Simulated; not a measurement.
Ti2CFO:
```xyz
5
Lattice="3.0101 0.0000 0.0000 -1.5051 2.6069 0.0000 0.0000 0.0000 36.0000" Properties=species:S:1:pos:R:3 pbc="T T F"
O      0.0000     0.0000    15.6851
Ti     0.0000     1.7379    16.6041
C      1.5051     0.8690    17.9407
Ti     0.0000     0.0000    19.0777
F      0.0000     1.7379    20.3149
```
The layer is periodic in x and y and isolated along z.

Relaxed with r²SCAN+D4. Special points in fractions of this cell's reciprocal vectors: Γ (0.000, 0.000, 0.000); M (0.500, 0.000, 0.000); K (0.333, 0.333, 0.000).

### Question
List the band energies nearest the Fermi level at these points for DFT-r²SCAN+D4 with PAW potentials.

### Answer
In eV from the Fermi level; about four levels below and three above (degenerate sets whole), none deeper than 8.9 eV; points with the same levels are listed once.

```csv
k,below,above
Γ,-5.25 -5.25 -3.05 -1.99 -1.99,0.35 0.35 0.99
M,-4.17 -3.60 -2.63 -0.47,1.46 1.99 2.18
K,-5.11 -4.15 -3.86 -3.38,0.67 1.26 1.37
```

Space group P3m1 (Janus MXene-type). The layer was typed in or built on a layer type; whether it exists free-standing was not checked. The cell was relaxed with r²SCAN+D4 under the symmetry of its start; its stability against distortions is not shown here. The workflow began spin-polarised and lost its moments. The compound may be a true metal, but semilocal functionals without U, or a wrong spin order, can also close a gap.

Potentials: the later of the program's two PAW sets.
